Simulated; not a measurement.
**Quadrupolar parameters in HgF₂**

The cell is a Materials Project structure (computed, not necessarily an observed phase), atoms as given.

```cif
data_HgF2
_symmetry_space_group_name_H-M 'Pnma'
_symmetry_Int_Tables_number 62
_cell_length_a 5.9861
_cell_length_b 3.6620
_cell_length_c 7.1511
_cell_angle_alpha 90.000
_cell_angle_beta 90.000
_cell_angle_gamma 90.000
loop_
_atom_site_label
_atom_site_type_symbol
_atom_site_symmetry_multiplicity
_atom_site_Wyckoff_symbol
_atom_site_fract_x
_atom_site_fract_y
_atom_site_fract_z
Hg Hg 4 c 0.7564 0.2500 0.8889
F5 F 4 c 0.3584 0.2500 0.9227
F9 F 4 c 0.9817 0.2500 0.1660
```

One atom of each set is listed.

Method: Kohn–Sham DFT, PBE, plane waves and PAW, scalar-relativistic, 420 eV cutoff, Γ-centred 4×6×3 k-points, Fermi–Dirac smearing 0.02 eV.

C_Q = eQV_zz/h, which is 24.18 MHz for Q = 1 b and V_zz = 10²¹ V/m²; η = (V_xx − V_yy)/V_zz.

201Hg: I = 3/2, Q = 387.0 mb. Q values from Pyykkö, Mol. Phys. 116, 1328 (2018).

```json
{"site": "Hg", "atoms": "4", "first shell": "9 F at 2.31–2.82 Å", "V_zz (10²¹ V/m²)": "-5.49", "η": "0.54", "C_Q (MHz)": "-51.4"}
{"site": "F5", "atoms": "4", "first shell": "4 Hg at 2.31–2.39 Å", "V_zz (10²¹ V/m²)": "3.52", "η": "0.20", "C_Q (MHz)": "–"}
{"site": "F9", "atoms": "4", "first shell": "5 Hg at 2.40–2.82 Å", "V_zz (10²¹ V/m²)": "-2.21", "η": "0.30", "C_Q (MHz)": "–"}
```

F has no stable isotope with a ground-state quadrupole moment in the table, so no C_Q is given.

At this cell the principal stresses reach 5 GPa in size with PBE, which can matter for small gradients. Spin–orbit coupling is left out, which by the program's warning shifts gradients at and beside Hg by some per cent, and by up to a factor of two.

The run behind this (12 atoms in its input) took 27 s of wall time on one thread of Arm Neoverse V1. The command was `dft run input.yaml --threads 1 --pin off --max-ram 2560MiB --backend cpu --events-out ev --progress --plain --runs-dir out`. The host was shared with other jobs. The program was a development build.
